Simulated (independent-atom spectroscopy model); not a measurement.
# X-ray fluorescence of LaCuPd

Material: LaCuPd, density 8.01 g/cm³ (from a DFT-relaxed cell). Calculated with the Sherman equation for a thick sample under monochromatic light: primary fluorescence only, ideal detector. Only a fixed set of main lines is modelled (Kα, Kβ; from Sc Lℓ, Lη, Lα, Lβ1-4,6,15, Lγ1-3; from Gd Mα and Mβ, which are rough), and Siegbahn partners within 80 eV are merged at their weighted mean. Lines under 1 keV or 0.3 % are left out.

Conditions: 8.048 keV photons, incidence 90°, take-off 30° from the surface.

| energy (keV) | assignment | relative intensity | depth (μm) |
| --- | --- | --- | --- |
| 2.503 | Pd Lℓ | 0.44 | 0.49 |
| 2.838 | Pd Lα1,2 | 15.7 | 0.65 |
| 2.990 | Pd Lβ1 | 7.2 | 0.73 |
| 3.062 | Pd Lβ3,4 | 2.2 | 0.77 |
| 3.172 | Pd Lβ2,15 | 1.6 | 0.83 |
| 3.329 | Pd Lγ1 | 0.53 | 0.64 |
| 3.553 | Pd Lγ2,3 | 0.32 | 0.64 |
| 4.121 | La Lℓ | 3.0 | 0.82 |
| 4.529 | La Lη | 1.4 | 1.0 |
| 4.649 | La Lα1,2 | 100.0 | 1.1 |
| 5.042 | La Lβ1 | 64.3 | 1.2 |
| 5.062 | La Lβ4 | 8.0 | 1.3 |
| 5.143 | La Lβ3 | 12.6 | 1.3 |
| 5.212 | La Lβ6 | 1.1 | 1.3 |
| 5.384 | La Lβ2,15 | 21.9 | 1.4 |
| 5.792 | La Lγ1 | 10.1 | 1.2 |
| 6.069 | La Lγ2,3 | 4.2 | 1.1 |

The depth is the 1/e sampling depth of each line in this geometry.

No peak is listed for Cu: its lines are not excited, lie outside the range or fall under the cut.
